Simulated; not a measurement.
Relaxed-ion elastic tensor of Pd (simple cubic, Pm-3m) in GPa (Voigt order), PBEsol (plane waves, PAW); density 10.47 g/cm³, 16.88 Å³ per atom.

```
  363   41.7   41.7    0.0    0.0    0.0
 41.7    363   41.7    0.0    0.0    0.0
 41.7   41.7    363    0.0    0.0    0.0
  0.0    0.0    0.0  -17.5    0.0    0.0
  0.0    0.0    0.0    0.0  -17.5    0.0
  0.0    0.0    0.0    0.0    0.0  -17.5
```

Q: Is the crystal mechanically stable?

A: No: the smallest eigenvalue of C is -17.5 GPa.

A made-up cell: these elements were put on the sites of a structure type; neither database checked (COD, Materials Project) lists it. It is not the phase usual at ambient conditions (space group No. 225). The cell was relaxed with PBEsol under the symmetry of its start. At this level the phase is mechanically unstable. The run is not spin-polarised. As this level gives no gap, shear constants depend on the k-mesh and smearing (Fermi–Dirac, 0.1 eV here).

Potentials: the earlier of the program's two PAW sets. The files were generated under PBE; for other functionals the program regenerates the frozen cores, and for LDA and PBEsol the local potential too.
